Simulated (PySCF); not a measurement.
## CH4Cl2OSi2 (SMILES Cl[Si]1(Cl)CO[SiH2]1): properties at several levels of theory

| quantity | value | level | conditions |
|---|---|---|---|
| dipole moment | 0.66 D | M06-2X/def2-TZVP, PySCF | [1] |
| dipole moment | 0.56 D | PBE/def2-TZVP, PySCF | [1] |
| highest occupied level | -8.93 eV | M06-2X/def2-TZVP, PySCF | [1] |
| highest occupied level | -6.72 eV | PBE/def2-TZVP, PySCF | [1] |
| mean static polarisability | 87.7 bohr³ | M06-2X/def2-TZVP, PySCF | [1] |
| mean static polarisability | 92.3 bohr³ | PBE/def2-TZVP, PySCF | [1] |
| orbital gap | 8.91 eV | M06-2X/def2-TZVP, PySCF | [1] |
| orbital gap | 5.07 eV | PBE/def2-TZVP, PySCF | [1] |

[1] gas phase, geometry PBE0-D3(BJ)/def2-SVP.

Read each number with its level of theory.
